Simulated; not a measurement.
Relaxed-ion elastic tensor of V3Ge in space group Fm-3m (No. 225; Ge on 4a, V on 4b, V on 8c) in GPa (Voigt order), DFT-PBEsol with PAW potentials; density 7.18 g/cm³, 13.04 Å³ per atom.

```
 191   205   205   0.0   0.0   0.0
 205   191   205   0.0   0.0   0.0
 205   205   191   0.0   0.0   0.0
 0.0   0.0   0.0  75.2   0.0   0.0
 0.0   0.0   0.0   0.0  75.2   0.0
 0.0   0.0   0.0   0.0   0.0  75.2
```

Is the crystal mechanically stable?

No: the smallest eigenvalue of C is -13.2 GPa.

A made-up cell: these elements were put on the sites of a structure type; neither database checked (COD, Materials Project) lists it. COD files the formula under space group No. 223, so this cell is another polymorph or a model. Whether it is the stable phase at ambient conditions was not checked. The cell was relaxed with PBEsol under the symmetry of its start. At this level the phase is mechanically unstable. The final state is ferromagnetic, the only order run, not a proven ground state. As this level gives no gap, shear constants depend on the k-mesh and smearing (Fermi–Dirac, 0.1 eV here).

Potentials: the earlier of the program's two PAW sets. The files were generated under PBE; for other functionals the program regenerates the frozen cores, and for LDA and PBEsol the local potential too.
